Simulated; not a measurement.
TiTl₂I₆O₁₈ and a variant

Base: a measured structure from the Crystallography Open Database (COD), its atoms then relaxed with PBE in this cell.

```
CELL_PARAMETERS angstrom
5.70835 3.29572 3.79843
-5.70835 3.29572 3.79843
0.00000 -6.59143 3.79843
ATOMIC_POSITIONS crystal
Ti 0.50000 0.50000 0.50000
Tl 0.83104 0.83104 0.83104
Tl 0.16896 0.16896 0.16896
I 0.70492 0.12398 0.33982
I 0.33982 0.70492 0.12398
I 0.12398 0.33982 0.70492
I 0.29508 0.87602 0.66018
I 0.66018 0.29508 0.87602
I 0.87602 0.66018 0.29508
O 0.54825 0.29821 0.33577
O 0.33577 0.54825 0.29821
O 0.29821 0.33577 0.54825
O 0.45175 0.70179 0.66423
O 0.66423 0.45175 0.70179
O 0.70179 0.66423 0.45175
O 0.90772 0.29162 0.39289
O 0.39289 0.90772 0.29162
O 0.29162 0.39289 0.90772
O 0.09228 0.70838 0.60711
O 0.60711 0.09228 0.70838
O 0.70838 0.60711 0.09228
O 0.68598 0.07984 0.09621
O 0.09621 0.68598 0.07984
O 0.07984 0.09621 0.68598
O 0.31402 0.92016 0.90379
O 0.90379 0.31402 0.92016
O 0.92016 0.90379 0.31402
```

Atoms are numbered from 1 in the order listed; like atoms form one site, named after its first atom.

Method: Kohn–Sham DFT, PBE, plane waves and PAW, scalar-relativistic, 420 eV cutoff, Γ-centred 3×3×3 k-points, Fermi–Dirac smearing 0.02 eV.

Gradients in 10²¹ V/m²:

| site | atoms | V_zz base | η base | V_zz variant | η variant |
| --- | --- | --- | --- | --- | --- |
| Ti | 1 | -0.81 | 0.00 | -1.93 | 0.47 |
| Tl | 2, 3 | 3.14 | 0.00 | -2.34 | 0.69 |
| I4 | 4, 7 | -51.1 | 0.32 | -48.9 | 0.33 |
| I5 | 5, 8 | -51.1 | 0.32 | -49.0 | 0.32 |
| I6 | 6, 9 | -51.1 | 0.32 | -49.0 | 0.34 |
| O10 | 10, 13 | 12.41 | 0.10 | 13.70 | 0.09 |
| O11 | 11, 14 | 12.41 | 0.10 | 13.05 | 0.11 |
| O12 | 12, 15 | 12.41 | 0.10 | 12.59 | 0.09 |
| O16 | 16, 19 | 13.58 | 0.13 | 13.48 | 0.07 |
| O17 | 17, 20 | 13.58 | 0.13 | 14.05 | 0.15 |
| O18 | 18, 21 | 13.58 | 0.13 | 13.81 | 0.14 |
| O22 | 22, 25 | 15.38 | 0.19 | 15.25 | 0.23 |
| O23 | 23, 26 | 15.38 | 0.19 | 16.41 | 0.21 |
| O24 | 24, 27 | 15.38 | 0.19 | 16.35 | 0.16 |

(1) Which change was made?
A. volume scaled by 1.06, ions at fixed fractional positions
B. volume scaled by 0.99, ions at fixed fractional positions
C. atom 10 (O) moved by 0.15 Å along (0.000, 0.150, 0.000) Å
D. x stretched by 4 %, ions at fixed fractional positions

Results:

(1) D. It leaves 14 symmetry-distinct sites where the base has 6, which no other option does. The largest change of V_zz along a kept axis is on I4, from -51.1 to -48.9. In per cent, |V_zz| changes by -4 on I, -1 to +10 on O (all sites that start above 0.5, bar those whose gradient vanishes or changes sign or whose main axis turns by over 40°). On Tl, Ti the largest principal value lies along another axis in the second run, so the two V_zz can't be compared directly.

Spin–orbit coupling is left out, which by the program's warning shifts gradients at and beside heavy atoms such as Tl by some per cent, and by up to a factor of two.
For the variant: The atoms aren't relaxed in the changed cell (largest force 1.2 eV/Å).

Cost: 5 timed runs behind this (inputs of 27 atoms) took 46 s to 2.7 min of wall time each (median 1.7 min), on 2 threads of Intel Xeon at 2.5 GHz (Skylake/Cascade Lake). Launch command: `dft run input.yaml --threads 2 --pin off --max-ram 5120MiB --backend cpu --events-out ev --progress --plain --runs-dir out`. The hosts were shared, so the times are rough. The program was a development build.
